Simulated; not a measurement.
The relaxed structure here is a generated cell of TiC: the first start was made by placing the elements on the sites of a structure type, and the end was not matched to a known phase here, so it may be hypothetical. Known forms of TiC include space group No. 225.

A relaxed structure of TiC. These are PBE (plane waves to 420 eV, PAW, scalar-relativistic) values and carry that method's errors.

```xyz
4
Lattice="5.3836 0.0000 0.0000 0.0000 2.9011 0.0000 0.0000 0.0000 2.7901" Properties=species:S:1:pos:R:3 pbc="T T T"
C      0.0000     1.4505     1.3950
C      2.6918     1.4505     1.3950
Ti     4.0377     0.0000     0.6638
Ti     1.3459     0.0000     2.1263
```

Question: Find the space group and the Wyckoff positions (tolerance 0.01 Å).

Answer: Space group Pmma (No. 51); a = 5.384 Å, b = 2.901 Å, c = 2.790 Å, α = 90.00°, β = 90.00°, γ = 90.00°

```tsv
atom	site	symmetry	x	y	z
C	2d	.2/m.	0.5000	0.5000	0.5000
Ti	2e	mm2	0.7500	0.0000	0.2379
```

Question: Give the shortest distances between elements (the closest pairs, up to four, under 3.6 Å).

Answer: C–Ti 2.11 Å; C–C 2.69 Å; Ti–Ti 2.79 Å.

```yaml
volume_per_atom: 10.89 Å³
band_gap: zero (metallic)
Density of states at the Fermi level: about 0.27 states/eV/atom (0.05 eV Fermi–Dirac broadening, 9×16×17 k-mesh)
```

No spin polarisation in the result.

The run could not lose the symmetry of its start, so the end can be a saddle point.

It was reached from a disturbed copy of a P4/mmm (No. 123) cell, against which it lies -0.35 eV/atom.
